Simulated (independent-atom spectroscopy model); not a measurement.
# Angle-resolved photoemission from 12 nm Pd on Si

Model calculation of the angle-resolved photoelectron peak ratio of a uniform film on a substrate, with effective attenuation lengths from TPP-2M inelastic mean free paths (nominal band gaps) corrected for elastic scattering by the single-scattering albedo, Dirac-Hartree-Slater cross sections, magic-angle geometry in the dipole approximation. Angles are from the surface normal. Film Pd (10.76 g/cm³) on Si (2.33 g/cm³), photon energy 5414.7 eV, peaks Pd 2p3/2 (film) and Si 1s (substrate).

Attenuation lengths: 2.26 nm for the film peak in the film, 3.42 nm for the substrate peak in the film and 6.42 nm in the substrate.

The ratio is R = R∞·[1 − exp(−d/(L_f cos θ))]/exp(−d/(L_s cos θ)), with L_f and L_s the first two lengths and R∞ = 2.046 the ratio of the bulk signals, which holds the third.

```tsv
emission angle (°)	film/substrate ratio
0	68.4
10	72.2
20	85.8
30	118
40	201
45	294
```
